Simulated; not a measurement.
BaSe (rock salt), relaxed with LDA (plane waves, PAW): a = b = c = 6.481 Å, α = β = γ = 90.00°.

| Quantity | Result |
|---|---|
| gap (eV) | 1.73 |
| ΔH_f (eV/atom) | -2.10 |
| B₀ by P(V) fit (GPa) | 44.2 |
| K_Hill (GPa) | 44.2 |
| G_Hill (GPa) | 24.3 |
| ε∞ | 5.64 |
| ε0 | 13.5 |
| highest Γ mode, no LO–TO term (cm⁻¹) | 111 |
| electron conductivity mass (mₑ) | 0.38 |
| Θ_D (K) | 219 |

Question: The same phase is relaxed and computed with r²SCAN in the same code. What are the cell and these values now?

Answer: a = 6.647 Å, b = 6.647 Å, c = 6.647 Å, α = 90.00°, β = 90.00°, γ = 90.00°.

gap (eV): 2.39
ΔH_f (eV/atom): -2.39
B₀ by P(V) fit (GPa): 38.6
K_Hill (GPa): 38.7
G_Hill (GPa): 22.9
ε∞: 4.75
ε0: 12.3
highest Γ mode, no LO–TO term (cm⁻¹): 107
electron conductivity mass (mₑ): 0.42
Θ_D (K): 215

All cells were relaxed under the symmetry of their starts (and spin orders); stability against distortions was not tested throughout. Scalar-relativistic: spin–orbit coupling is off unless named, which matters more the heavier the elements.

Potentials: the later of the program's two PAW sets.

The program is a plane-wave DFT code.

Formation energies count from the lowest solids of the elements computed at the same level, not from gases.
